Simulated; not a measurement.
Electric field gradients in AlRu under strain

The cell is a COD entry, relaxed with PBE at fixed cell and then changed (z compressed by 2 %, ions relaxed).

```xyz
2
Lattice="2.9916 0.0000 0.0000 0.0000 2.9916 0.0000 0.0000 0.0000 2.9318" Properties=species:S:1:pos:R:3 pbc="T T T"
Al    0.0000    0.0000    0.0000
Ru    1.4958    1.4958    1.4659
```

Sites (sets of like atoms) are named by element and the number of their first atom in this list.

Method: Kohn–Sham DFT, PBE, plane waves and PAW, scalar-relativistic, 420 eV cutoff, Γ-centred 16×16×16 k-points, Fermi–Dirac smearing 0.05 eV.

Conventions: |V_zz| ≥ |V_yy| ≥ |V_xx|, η = (V_xx − V_yy)/V_zz, C_Q = eQV_zz/h. Directions are in the Cartesian axes of the cell vectors above, for the atom listed; none is given where the gradient is under 0.02 or η is above 0.95.

```json
{"site": "Al", "first atom": "1", "first shell": "8 Ru at 2.57 Å, 6 Al at 2.93–2.99 Å", "V_zz (10²¹ V/m²)": "-0.019", "η": "0.00", "direction of V_zz (x, y, z)": "–"}
{"site": "Ru", "first atom": "2", "first shell": "8 Al at 2.57 Å, 6 Ru at 2.93–2.99 Å", "V_zz (10²¹ V/m²)": "-0.91", "η": "0.00", "direction of V_zz (x, y, z)": "0.00 0.00 1.00"}
```

An axis of threefold or higher order runs through Al and Ru, so V_zz lies along it and η is zero.

The run finds no gap above 0.1 eV (a metal, or nearly one), so the gradients can move by 10 % or more with the k-mesh. Without spin–orbit coupling (the program notes it for Ru) the gradients can shift by some per cent, and by up to a factor of two, as the program warns. With these PAW files V_zz is typically within 2 to 3 % of all-electron values, but misses above 10 % occur on Ru. At this changed cell the PBE pressure is 7 GPa.

The run behind this (2 atoms in its input) took 6.7 s on one thread of Intel Xeon 6975P-C (Granite Rapids), with a peak memory of 0.49 GiB. Command: `dft run input.yaml --threads 1 --pin off --max-ram 3072MiB --backend cpu --events-out ev --progress --plain --runs-dir out`. The host was shared with other jobs. The program was a development build.
